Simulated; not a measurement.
Li₂CaHfF₈: reading a single point

```
CELL_PARAMETERS angstrom
0.00000 5.09248 0.00000
5.09248 0.00000 0.00000
2.54624 2.54624 -5.24815
ATOMIC_POSITIONS crystal
Li 0.50000 0.50000 0.00000
Ca 0.00000 0.00000 0.00000
F 0.55700 0.69790 0.17960
F 0.30210 0.73660 0.82040
F 0.26340 0.12250 0.17960
F 0.87750 0.44300 0.82040
F 0.00720 0.60900 0.35920
F 0.39100 0.36640 0.64080
F 0.63360 0.03180 0.35920
F 0.96820 0.99280 0.64080
Hf 0.25000 0.75000 0.50000
Li 0.75000 0.25000 0.50000
```

Method: LDA, spin-orbit coupling; PAW, plane waves to 420 eV, 4×4×4 Γ-centred mesh, gaussian occupations (width 0.1249 eV), atoms fixed.

The state carries no moments; the state need not be the lowest.

(1) What is the band gap?

(2) Is the cell too large or too small?

(3) Which atom feels the largest force, and which way?

(4) Which element gives electrons and which takes them?

(5) What is the formation energy?

Origin: a database entry at a rescaled volume.

Results:

(1) The gap is 7.11 eV, indirect (the least direct gap found is 7.15 eV). A semilocal functional usually gives too small a gap.

(2) The pressure is -4.5 GPa (compression positive), so with the atoms held at these fractions the cell would first shrink.

(3) The largest is on F3 (and as large on other atoms): 0.10 eV/Å, components (0.07, 0.05, 0.03). It makes 131° with the line to a nearest neighbour, Li1 at 1.90 Å.

(4) Bader charges in e: Li +0.90, Ca +1.65, Hf +2.81, F -0.78. In the mean Hf gives up most and F takes most.

(5) -3.82 eV an atom against the elements' usual phases (free molecules for gases, crystals otherwise, with no correction for O₂ or N₂), so it is bound against them; other compounds may still compete. Relaxing would lower it.

The run behind this (12 atoms in its input) took 79 s (wall time) on 4 threads (processor not recorded). The program was a development build.
